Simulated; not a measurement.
# From a trial cell to the properties of CmAg, relaxed from a CsCl-type start to space group P4/mmm (read at 0.02 Å)

Level of theory: DFT, PBE+U (U_eff = 4 eV on Cm 5f), scalar-relativistic, collinear spin; plane waves to 420 eV with PAW datasets, Γ-centred 8×8×4 mesh, 0.05 eV Gaussian smearing; PAW files: the program's generated set soft_2.

The start was a prototype's sites filled with these elements, not a measured cell.

The first cell:

```yaml
crystal:
  lattice:
    - [3.72873, 0.00000, 0.00000]
    - [0.00000, 3.72873, 0.00000]
    - [0.00000, 0.00000, 3.72873]
  atoms:
    - { symbol: Cm, position: [0.00000, 0.00000, 0.00000] }
    - { symbol: Ag, position: [0.50000, 0.50000, 0.50000] }
```

Moments typed, the run going on from the state of an earlier one (μB, in the order of the atoms): 7.0, 0.0.

The runs in order:

| run | level | k-mesh | kind | V (Å³/atom) | P (GPa) | E − E(final) (meV/atom) | gap on the mesh (eV) | largest moment (μB) |
| --- | --- | --- | --- | --- | --- | --- | --- | --- |
| 1 | PBE+U | 8×8×8 | fixed cell | 25.92 | -0.6 | 15.2 | metal | 7.03 |
| 2 | PBE+U | 8×8×8 | fixed cell | 25.82 | -0.3 | 14.9 | metal | 7.03 |
| 3 | PBE+U | 8×8×8 | fixed cell | 25.68 | 0.0 | 14.7 | metal | 7.03 |
| 4 | PBE+U | 8×8×4 | shape and atoms relaxed, volume fixed, new magnetic order | 25.68 | 0.0 | 0.0 | metal | 7.10 |
| 5 | PBE+U | 8×8×4 | shape and atoms relaxed, volume fixed, new magnetic order | 25.78 | -0.2 | 0.1 | metal | 7.10 |
| 6 | PBE+U | 8×8×4 | shape and atoms relaxed, volume fixed, new magnetic order | 25.69 | 0.0 | 0.0 | metal | 7.10 |

The cell is relaxed to zero pressure at this level.

The final structure (symmetry read at 0.01 Å). It takes space group P4/mmm (No. 123, tetragonal). The conventional cell has a = 3.749 Å, b = 3.749 Å, c = 3.656 Å, α = 90.00°, β = 90.00°, γ = 90.00°. Cm (site symmetry 4/mmm) has 8 Ag at 3.22 Å and 2 Cm at 3.66 Å as nearest neighbours. Ag (site symmetry 4/mmm) is surrounded by 8 Cm at 3.22 Å and 2 Ag at 3.66 Å. (Neighbours are counted to 15 % beyond the shortest distance.)

- Of 6 converged starts of the open shells, 6 reached the lowest state found.
- Among 6 magnetic starts the lowest energy, to 0.5 meV/atom, came from: antiferromagnetic, doubled cell, propagation vector (0, 1/2, 1/2). The next state (antiferromagnetic, doubled cell, propagation vector (0, 0, 1/2)) lies 10.1 meV/atom higher.
- At the final geometry the gap, band path included, is zero (metallic) and the site spin moments are Cm 7.10, -7.10 μB.
- The equation of state gives B0 = 61 GPa and B0′ = 4.9.
- The runs in the table took roughly 8 core-minutes.

Scalar-relativistic only: spin–orbit splittings of the heavy atoms' levels are missing. The run wasn't fully tested for a lower electronic state. Site moments are of spin, integrated over atomic spheres.
